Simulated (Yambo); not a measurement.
Yambo run on LiOH (space group Aem2, No. 39, within 0.06 Å of P4/nmm). The wavefunctions come from this Quantum ESPRESSO step (PBEsol, PseudoDojo standard norm-conserving files, scalar-relativistic):

```
&CONTROL
  calculation = 'nscf'
  pseudo_dir = './pseudo'
  outdir = './out'
/
&SYSTEM
  ibrav = 0
  nat = 6
  ntyp = 3
  ecutwfc = 84.0
  ecutrho = 336.0
  occupations = 'fixed'
  force_symmorphic = .true.
  nbnd = 97
/
&ELECTRONS
  conv_thr = 6.000000000000001e-09
  diago_full_acc = .true.
  diago_thr_init = 1e-08
/
ATOMIC_SPECIES
H 1.0080 H.upf
Li 6.9400 Li.upf
O 15.9990 O.upf
CELL_PARAMETERS angstrom
  4.088108257000   0.000000000000   0.000000000000
  0.000000000000   2.478476054000   2.478112115000
  0.000000000000  -2.478476054000   2.478112115000
ATOMIC_POSITIONS crystal
H   0.058372896000   0.445740732000   0.945740732000
H   0.941627104000   0.945740732000   0.445740732000
Li   0.500000000000   0.446509709400   0.446509709400
Li   0.500000000000   0.946509709400   0.946509709400
O   0.293967286400   0.446609558600   0.946609558600
O   0.706032713600   0.946609558600   0.446609558600
K_POINTS automatic
4 4 4 0 0 0
```

Yambo input:

```
rim_cut
gw0
dyson
el_el_corr
HF_and_locXC
ppa
em1d
RandQpts= 1000000
RandGvec= 1 Ry
EXXRLvcs= 84 Ry
VXCRLvcs= 336 Ry
Chimod= "HARTREE"
% BndsRnXp
 3 | 96 |
%
NGsBlkXp= 8 Ry
% LongDrXp
 1.0 | 1.0 | 1.0 |
%
PPAPntXp= 27.2114 eV
% GbndRnge
 1 | 96 |
%
GTermKind= "BG"
DysSolver= "n"
ExtendOut
% QPkrange
 1 | 1 | 10 | 11 |
 3 | 3 | 10 | 11 |
 7 | 7 | 10 | 11 |
 15 | 15 | 10 | 11 |
 17 | 17 | 10 | 11 |
 21 | 21 | 10 | 11 |
%
```

k points by index: 1 = Γ, 3 = (0, 0, -0.5), 7 = (0, -0.5, -0.5), 15 = (-0.5, 0, 0), 17 = (-0.5, 0, -0.5), 21 = (-0.5, -0.5, -0.5).

Resulting energies as the program prints them:

```
#    K-point    Band    Eo [eV]    E [eV]    E-Eo [eV]    Vxc [eV]    Vnlxc [eV]    Sc|Eo [eV]    Sc|E [eV]    dSc/dw|Eo [eV]    Re(Z)    Im(Z)
#
    1    10    0.000000    -1.913062    -1.913062    -19.38066    -25.48264    3.731181    4.188922    -6.510440    0.806935    -0.001235
    1    11    4.238492    5.450155    1.211664    -9.745530    -5.412669    -2.938788    -3.121197    -4.096219    0.869161    -0.866484E-3
    3    10    -0.722048    -2.765983    -2.043934    -18.38225    -24.66991    3.751857    4.243731    -6.547905    0.806039    -0.001382
    3    11    7.114372    8.672325    1.557953    -11.61097    -6.845657    -2.940476    -3.207364    -4.661308    0.853752    -0.696271E-3
    7    10    -0.391900    -2.397557    -2.005657    -18.60170    -24.77070    3.685780    4.163339    -6.478716    0.807695    -0.001277
    7    11    6.271735    7.558429    1.286694    -8.644076    -4.054930    -3.113047    -3.302452    -4.005308    0.871693    -0.880404E-3
    15    10    -0.353488    -2.371857    -2.018370    -18.75021    -24.97162    3.720237    4.203040    -6.508604    0.806979    -0.001302
    15    11    5.494197    6.923006    1.428809    -10.55501    -5.922975    -2.976571    -3.203229    -4.316420    0.863091    -0.801957E-3
    17    10    -0.670184    -2.705847    -2.035662    -18.51416    -24.80975    3.769683    4.259930    -6.552619    0.805925    -0.001702
    17    11    7.914998    9.462145    1.547147    -10.48246    -5.516486    -3.162570    -3.418825    -4.507190    0.857900    0.631112E-3
    21    10    -1.140648    -3.323447    -2.182799    -17.97122    -24.45170    3.770469    4.297681    -6.571895    0.805467    -0.001327
    21    11    9.063790    10.63776    1.573975    -10.48587    -5.289529    -3.347276    -3.622362    -4.754019    0.851259    -0.003849
```
(The two width columns are left out.) Convergence of these settings isn't established.

Geometry relaxed with PBE+D3(BJ).

The structure is a Materials Project entry; no match was found in the copy of COD used, and its stability was not checked.
